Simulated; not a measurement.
## Turning moments in MnI₂

System: MnI₂, a measured crystal structure (space group P-3m1, primitive cell tripled); the cell holds 9 atoms. Sizeable forces remain on the atoms, so the positions aren't those of the computed minimum. Source: COD entry 9009110; the sample's temperature and pressure aren't taken into account, and it need not be the stable phase.

```yaml
crystal:
  lattice:
    - [6.24000, 3.60267, 0.00000]
    - [-6.24000, 3.60267, 0.00000]
    - [0.00000, 0.00000, 6.82000]
  atoms:
    - { symbol: Mn, position: [0.00000, 0.00000, 0.00000] }
    - { symbol: Mn, position: [0.33333, 0.66667, 0.00000] }
    - { symbol: Mn, position: [0.66667, 0.33333, 0.00000] }
    - { symbol: I, position: [0.00000, 0.66667, 0.25000] }
    - { symbol: I, position: [0.33333, 0.33333, 0.25000] }
    - { symbol: I, position: [0.66667, 0.00000, 0.25000] }
    - { symbol: I, position: [0.00000, 0.33333, 0.75000] }
    - { symbol: I, position: [0.33333, 0.00000, 0.75000] }
    - { symbol: I, position: [0.66667, 0.66667, 0.75000] }
```

Site labels below count the atoms in this order, from 1.

These are results of DFT, LDA, PAW, plane waves, scalar-relativistic (development build ahead of 0.2.0), not measurements.

```
Plane-wave cutoff : 420 eV
k-point mesh      : 3×3×3 (Γ-centred)
Occupations       : Fermi–Dirac smearing, 0.03 eV
Valence electrons : 147
```

Site moments are integrals over atomic spheres and don't add up to the total.

A semilocal functional without U tends to delocalise d and f electrons, and can give a metal where the real compound is an insulator. Gaps of semilocal functionals run low against measured ones.

Spins are non-collinear; moments are vectors (x, y, z) in μB. Without spin–orbit coupling a common rotation of all moments costs nothing, so only their relative directions matter.

A converged state need not be the lowest one of the cell; “lowest” counts the 10 runs made.

Where moments are weakly coupled, the SCF can meet its threshold before they have finished turning.

Launched as:
```sh
dft run input.yaml --threads 4 --pin off --max-ram 9216MiB --backend cpu --events-out ev --progress --plain --runs-dir out
```

Machine: 4 threads of Intel(R) Xeon(R) Platinum 8259CL CPU @ 2.50GHz (Skylake/Cascade Lake) (shared host).

A converged run took 48 to 680 s.

```tsv
starting vectors	settings	outcome	final moments	F − F(lowest) (meV/atom)
Mn1 (0.00, 0.00, 4.50), Mn2 (0.00, 0.00, 4.50), Mn3 (0.00, 0.00, 4.50)	parallel moments along z	converged in 17 iterations	Mn1 (0.00, 0.00, 4.45), Mn2 (0.00, 0.00, 4.45), Mn3 (0.00, 0.00, 4.45), I4 (0.00, 0.00, 0.11), I5 (0.00, 0.00, 0.11), I6 (0.00, 0.00, 0.11), I7 (0.00, 0.00, 0.11), I8 (0.00, 0.00, 0.11), I9 (0.00, 0.00, 0.11) μB (all parallel), a gap of 0.99 eV	5.7
Mn1 (0.00, 0.00, 4.50), Mn2 (0.00, 0.00, -4.50), Mn3 (0.00, 0.00, -4.50)	opposed moments +-- along z	converged in 14 iterations	Mn1 (0.00, 0.00, 4.39), Mn2 (0.00, 0.00, -4.42), Mn3 (0.00, 0.00, -4.42) μB (collinear, opposed), a gap of 1.18 eV	0.6
Mn1 (4.50, 0.00, 0.00), Mn2 (-2.24, -3.90, 0.00), Mn3 (-2.23, 3.91, 0.00)	flat spiral with wave vector (0 1 0) of the cell	converged in 31 iterations	Mn1 (4.41, 0.03, 0.00), Mn2 (-2.18, -3.83, 0.00), Mn3 (-2.25, 3.79, 0.00) μB (canted; angles of the large moments to the first 120°, 120°), a gap of 1.41 eV	0.0
Mn1 (3.35, -1.75, 2.44), Mn2 (3.56, -2.64, 0.79), Mn3 (1.39, 4.25, -0.50)	moments in random directions	converged in 50 iterations	Mn1 (1.07, -0.27, 4.26), Mn2 (1.03, -3.30, -2.73), Mn3 (-2.12, 3.55, -1.52) μB (canted; angles of the large moments to the first 120°, 120°), a gap of 1.41 eV	0.0
Mn1 (1.54, 0.00, 4.23), Mn2 (1.54, 0.00, -4.23), Mn3 (1.54, 0.00, -4.23)	moments +-- canted by 20 degrees	converged in 35 iterations	Mn1 (-0.77, 0.00, 4.33), Mn2 (0.77, 0.00, -4.35), Mn3 (0.77, 0.00, -4.35) μB (collinear, opposed), a gap of 1.18 eV	0.6
Mn1 (-2.32, -3.66, 1.20), Mn2 (4.07, 0.67, 1.80), Mn3 (0.99, -3.42, 2.75)	moments in random directions	converged in 45 iterations	Mn1 (-4.01, -0.50, -1.76), Mn2 (2.43, 3.54, -0.97), Mn3 (1.56, -3.09, 2.73) μB (canted; angles of the large moments to the first 120°, 119°), a gap of 1.41 eV	0.0
Mn1 (0.00, 0.00, 4.50), Mn2 (0.00, 0.00, -4.50), Mn3 (0.00, 0.00, 4.50)	opposed moments +-+ along z	converged in 14 iterations	Mn1 (0.00, 0.00, 4.42), Mn2 (0.00, 0.00, -4.39), Mn3 (0.00, 0.00, 4.42) μB (collinear, opposed), a gap of 1.18 eV	0.6
Mn1 (0.00, 0.00, 4.50), Mn2 (0.00, 0.00, 4.50), Mn3 (0.00, 0.00, -4.50)	opposed moments ++- along z	converged in 14 iterations	Mn1 (0.00, 0.00, 4.42), Mn2 (0.00, 0.00, 4.42), Mn3 (0.00, 0.00, -4.39) μB (collinear, opposed), a gap of 1.18 eV	0.6
Mn1 (3.45, 0.00, 2.89), Mn2 (-3.45, 0.00, 2.89), Mn3 (3.45, 0.00, 2.89)	parallel moments fanned out by 50 degrees	converged in 45 iterations	Mn1 (4.27, 0.00, 1.15), Mn2 (-4.24, 0.00, -1.14), Mn3 (4.27, 0.00, 1.15) μB (collinear, opposed), a gap of 1.18 eV	0.6
Mn1 (3.32, -0.66, 2.97), Mn2 (-3.36, -0.54, -2.95), Mn3 (4.18, 1.45, 0.84)	moments in random directions, preconditioner LDOS	converged in 44 iterations	Mn1 (0.74, -2.39, 3.63), Mn2 (-3.79, -0.46, -2.19), Mn3 (3.04, 2.82, -1.48) μB (canted; angles of the large moments to the first 120°, 121°), a gap of 1.41 eV	0.0
```

The ends span 5.7 meV/atom.
